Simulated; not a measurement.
Each is relaxed and computed with DFT-r²SCAN with PAW potentials. Which is the only metal?
(A) SiO2, Imma (Si on 8h, O on 4e, O on 8g, O on 4a)
(B) SiGe, Cm (Pearson symbol mS32)
(C) CaO, CsCl type
(D) SiW, CsCl type

D, SiW, CsCl type. SiW: metal; SiGe: gap 0.66 eV (direct); CaO: gap 3.27 eV (indirect); SiO2: gap 6.18 eV (direct). Constructed cells (a structure type filled with these elements, in neither database checked): SiW, CsCl type. Typed or built starts, not in the databases checked: SiGe, Cm (Pearson symbol mS32). Not the usual ambient phase: CaO, CsCl type; SiO2, Imma (Si on 8h, O on 4e, O on 8g, O on 4a). Unstable at this level: CaO, CsCl type; SiO2, Imma (Si on 8h, O on 4e, O on 8g, O on 4a). All cells were relaxed under the symmetry of their starts (and spin orders); stability against distortions was not tested throughout. Named crystals with no word on spin ran without spin polarisation. Scalar-relativistic: spin–orbit coupling is off unless named, which matters more the heavier the elements.

Potentials: the earlier of the program's two PAW sets. The files were generated under PBE; for other functionals the program regenerates the frozen cores, and for LDA and PBEsol the local potential too.
